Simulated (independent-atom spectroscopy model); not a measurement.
# Electron backscattering and penetration of BaCu₁₃

Material: BaCu₁₃, density 8.185 g/cm³ (from a DFT-relaxed cell). Simulated by single-scattering Monte Carlo in a thick homogeneous target (6000 tracks per energy, so values carry statistical noise): Dirac partial-wave elastic cross sections of free atoms and continuous slowing down by the Joy-Luo formula, without straggling or secondary electrons. Tracks are followed down to 3 % of the beam energy or 100 eV, whichever is larger.

Input settings:

```yaml
task: "sem"
elements: ["Ba", "Cu"]
counts: [1, 13]
density: 8.185   # g/cm^3
beam_energy: [3, 15, 20]   # keV
tilt: 70   # deg
```

Beam tilt 70° from the normal.

```
beam (keV)  backscatter coefficient  mean exit energy / beam energy  depth holding 99 % of tracks (nm)  median deposition depth (nm)  radius holding 90 % of exits (nm)
         3                     0.57                            0.78                                 47                            10                                 30
        15                     0.59                            0.82                                600                           150                                360
        20                     0.60                            0.82                                980                           250                                590
```

Run: 0.73 s of CPU time on 1 thread of Intel(R) Xeon(R) Processor @ 2.60GHz (shared host), peak memory 0.87 GiB.
